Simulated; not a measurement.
FePt:
```
FePt
1.0
    2.68829     0.00000     0.00000
    0.00000     2.68829     0.00000
    0.00000     0.00000     3.71288
Fe Pt
1 1
Direct
  0.00000   0.00000   0.00000
  0.50000   0.50000   0.50000
```
The run is spin-polarised; directions of the spins, atom by atom: ↑ ↑.

Relaxed with PBEsol. Special points in fractions of this cell's reciprocal vectors: Γ (0.000, 0.000, 0.000); X (0.000, 0.500, 0.000); M (0.500, 0.500, 0.000); Z (0.000, 0.000, 0.500); R (0.000, 0.500, 0.500); A (0.500, 0.500, 0.500).

Task: List the band energies nearest the Fermi level at these points for the unnamed program at the PBEsol level (PAW).

Result: In eV from the Fermi level; about four levels below and three above (degenerate sets whole), none deeper than 8.9 eV; … stands for higher levels left out; points with the same levels are listed once.

```
k                            below                  above
---  -----------------------------  ---------------------
Γ ↑        -1.89 -0.44 -0.29 -0.29  2.04 9.84 11.87 11.87
X ↑        -2.77 -2.45 -2.06 -1.65        0.30 2.20 10.45
M ↑        -0.90 -0.43 -0.38 -0.38         0.69 1.58 1.58
Z ↑        -2.20 -2.20 -1.72 -0.79          15.60 15.85 …
R ↑        -0.74 -0.65 -0.44 -0.32        4.95 6.99 16.05
A ↑  -3.54 -3.54 -2.25 -1.83 -0.90         0.69 6.99 6.99
Γ ↓        -2.44 -2.44 -0.87 -0.73    0.53 1.72 1.78 1.78
X ↓        -2.55 -1.39 -1.28 -0.99         0.49 0.75 2.52
M ↓        -6.81 -5.21 -5.21 -4.97         1.04 1.29 1.70
Z ↓        -1.95 -1.95 -1.49 -0.54         0.07 0.48 0.48
R ↓        -2.30 -0.56 -0.52 -0.51         0.99 1.56 1.66
A ↓        -2.13 -1.57 -1.44 -1.44         0.73 1.04 1.88
```

Space group P4/mmm (L1₀ or tetragonal B2). Symmetry was held in the PBEsol relaxation. Spin order of the final state: ferromagnetic, one of 5 collinear starts compared on coarse meshes. It wasn't the lowest there: the antiferromagnetic order with spins alternating from cell to cell along c came out slightly lower (-8417.3195 against -8417.3181 eV/atom), near enough to count as a tie, and ties went to the ferromagnet. Textbook magnetic order: ferromagnetic. Scalar-relativistic: spin–orbit coupling is off unless named, which matters more the heavier the elements.

Potentials: the earlier of the program's two PAW sets. The files were generated under PBE; for other functionals the program regenerates the frozen cores, and for LDA and PBEsol the local potential too.
